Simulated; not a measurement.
**Polymorphs of KTeF₅**

Level of theory: DFT PBE, scalar-relativistic, plane waves, PAW. All cells share a 420 eV cutoff and Γ-centred k meshes spaced at most about 0.3 Å⁻¹ (about 0.25 or finer for metals, 2π included). No spin polarisation.

Formation energies are uncorrected and refer to the elements' standard structures at the same level (F₂ as a molecule).

These are static total energies at zero pressure. The comparison covers the computed candidates alone. Spin–orbit coupling, which can matter for Te, is left out. Kohn–Sham gaps at this level usually fall short of measured ones. The missing spin–orbit coupling can work the other way here. The zero gap of P4/mmm may come from the functional, which often closes small gaps. The reference form of Te is held partly by dispersion forces, which this level lacks.

Invented guesses and database cells were relaxed alike, and ends that match in structure were merged. ΔE counts from the first row. Coordination counts F atoms around K and Te (those within 1.25 times the shortest such distance or 1.15 times the sum of covalent radii; a plus sign parts nearer from farther groups). The ends were matched against large subsets of the Crystallography Open Database and the Materials Project, so a missing match doesn't prove that a structure is unreported.

```
#                                        reached from  type and space group  atoms  Å³/atom  coordination  ΔE (meV/atom)  gap on mesh (eV)                    in databases
1                            a Materials Project cell         Pbcm (No. 57)     28     19.4    K 10, Te 5              0              5.26  Materials Project, matches COD
2  a relaxed cell, shaken at random and relaxed again         Amm2 (No. 38)      7     19.5    K 10, Te 5              5              5.30                        no match
3                                ZnPPt5 type (P4/mmm)      P4/mmm (No. 123)      7     15.0   K 4+8, Te 8            343              0.00                        no match
```

The lowest: Space group Pbcm (No. 57), orthorhombic, a = 4.923 Å, b = 9.551 Å, c = 11.570 Å. K has 4 F at 2.75–2.77 Å and 6 F at 2.97–3.06 Å; Te has 5 F at 1.92–2.01 Å; F on a site of symmetry m has 1 Te at 1.92 Å, 4 F at 2.53 Å and 2 K at 2.97 Å; F on a site of symmetry 1 has 1 Te at 2.01 Å, 1 F at 2.53 Å, 2 F at 2.75–2.85 Å, 1 K at 2.77 Å and 1 K at 3.06 Å; around F on a second site of symmetry 1 lie 1 Te at 2.01 Å, 1 F at 2.53 Å, 2 F at 2.75–2.85 Å, 1 K at 2.75 Å and 1 K at 2.97 Å. Its energy over the elements is −2.405 eV/atom. It is a structure that the Crystallography Open Database (COD) lists.

```
CELL_PARAMETERS angstrom
4.92252 0.00000 0.00000
0.00000 9.55101 0.00000
0.00000 0.00000 11.56953
ATOMIC_POSITIONS crystal
K 0.52400 0.25000 0.00000
K 0.47600 0.75000 0.50000
K 0.47600 0.75000 0.00000
K 0.52400 0.25000 0.50000
Te 0.13648 0.06534 0.25000
Te 0.13648 0.43466 0.75000
Te 0.86352 0.56534 0.25000
Te 0.86352 0.93466 0.75000
F 0.58878 0.79216 0.75000
F 0.58878 0.70784 0.25000
F 0.41122 0.29216 0.75000
F 0.41122 0.20784 0.25000
F 0.98883 0.19217 0.37330
F 0.98883 0.30783 0.62670
F 0.01117 0.69217 0.12670
F 0.01117 0.80783 0.87330
F 0.38409 0.98938 0.12692
F 0.38409 0.51062 0.87308
F 0.61591 0.48938 0.37308
F 0.61591 0.01062 0.62692
F 0.61591 0.01062 0.87308
F 0.61591 0.48938 0.12692
F 0.38409 0.51062 0.62692
F 0.38409 0.98938 0.37308
F 0.98883 0.19217 0.12670
F 0.98883 0.30783 0.87330
F 0.01117 0.69217 0.37330
F 0.01117 0.80783 0.62670
```

The second: Space group Amm2 (No. 38), orthorhombic, a = 5.947 Å, b = 6.390 Å, c = 7.197 Å. K has 4 F at 2.79 Å and 6 F at 2.99–3.03 Å; Te is surrounded by 5 F at 1.92–2.01 Å; F on a site of symmetry mm2 has 1 Te at 1.92 Å, 4 F at 2.53 Å and 2 K at 3.03 Å; around F on a site of symmetry 1 lie 1 Te at 2.01 Å, 1 F at 2.53 Å, 2 F at 2.74–2.86 Å, 1 K at 2.79 Å and 1 K at 2.99 Å. Counting F atoms around K and Te, the first and the second both have K 10, Te 5. Shaken at random and relaxed again, row 3 falls into row 2, 0.34 eV/atom lower, so it is a saddle point or a shallow minimum. Cells without such a test can be saddle points.

```
CELL_PARAMETERS angstrom
5.94731 0.00000 0.00000
0.00000 3.19501 3.59836
0.00000 -3.19501 3.59836
ATOMIC_POSITIONS crystal
K 0.00000 0.55127 0.55127
Te 0.50000 0.90040 0.90040
F 0.50000 0.63403 0.63403
F 0.25975 0.63726 0.06658
F 0.74025 0.06658 0.63726
F 0.25975 0.06658 0.63726
F 0.74025 0.63726 0.06658
```

Some types were kept out of the candidates beforehand, so the set may lack a known form.
